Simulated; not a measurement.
Here is the system:

NbCo$_{2}$:
```yaml
crystal:
  lattice:
    - [0.00000, 3.38915, 3.38915]
    - [3.38915, 0.00000, 3.38915]
    - [3.38915, 3.38915, 0.00000]
  atoms:
    - { symbol: Nb, position: [0.00000, 0.00000, 0.00000] }
    - { symbol: Nb, position: [0.25000, 0.25000, 0.25000] }
    - { symbol: Co, position: [0.62500, 0.62500, 0.62500] }
    - { symbol: Co, position: [0.12500, 0.62500, 0.62500] }
    - { symbol: Co, position: [0.62500, 0.62500, 0.12500] }
    - { symbol: Co, position: [0.62500, 0.12500, 0.62500] }
```
The run is spin-polarised; directions of the spins, atom by atom: ↑ ↑ ↑ ↑ ↑ ↑.

This is the r²SCAN-relaxed structure.

**Question.** All from r²SCAN (plane waves, PAW), unless another level is named. Give the density of states at the Fermi level.

**Answer.** 0.65 states/eV per atom (mean over ±0.08 eV).

**Question.** Next, the formation energy from the elements (no fitted shifts)?

**Answer.** -0.069 eV/atom.

Space group Fd-3m (cubic Laves (MgCu2 type)). The first step of the workflow began from a Materials Project structure, measured or hypothetical; the Crystallography Open Database files this formula in space group No. 227, but the cells were not matched. Whether it is the stable phase at ambient conditions was not checked. Symmetry was held in the r²SCAN relaxation; its stability against distortions is not shown here. The final state is ferromagnetic, chosen from 4 collinear starts compared on coarse meshes (ties went to the first, and starts can fall back to one state), not a proven ground state. Other orbital occupations within this spin state were not tried. The references are the lowest solids computed at this level, not always the standard phases. Spin–orbit coupling is left out wherever it is not named.

Potentials: the later of the program's two PAW sets.
